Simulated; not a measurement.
Polymorphs of ZrO$_{2}$, each relaxed with plane-wave PAW PBEsol:

A: P4_2/nmc, a = 3.5845 Å, b = 3.5845 Å, c = 5.1772 Å, α = 90.00°, β = 90.00°, γ = 90.00°

B: Pca2_1, a = 5.2566 Å, b = 5.0500 Å, c = 5.0703 Å, α = β = γ = 90.00°

C: P2_1/c, a = 5.128 Å, b = 5.211 Å, c = 5.296 Å, α = γ = 90.00°, β = 99.61°

D: Pnma, a = 7.6459 Å, b = 3.4249 Å, c = 5.3938 Å, α = 90.00°, β = 90.00°, γ = 90.00°

E: fluorite (Fm-3m), a = 5.064 Å, b = 5.064 Å, c = 5.064 Å, α = 90.00°, β = 90.00°, γ = 90.00°

### Question
Rank these by energy per atom at 0 K (lowest first), as PBEsol gives it.

### Answer
C (+0 meV/atom), B (+18 meV/atom), D (+22 meV/atom), A (+26 meV/atom), E (+48 meV/atom)

### Question
Give each one's gap.

### Answer
A 4.00 eV; B 3.86 eV; C 3.59 eV; D 4.14 eV; E 3.33 eV.

Not the usual ambient phase: A; D; E. All cells were relaxed under the symmetry of their starts (and spin orders); stability against distortions was not tested throughout. Rows with no word on spin ran without spin polarisation. Spin–orbit coupling is left out wherever it is not named.

Energies hold the estimated change up to a 700 eV cutoff; steps of a few meV lie near the error of the meshes.

Potentials: the later of the program's two PAW sets.
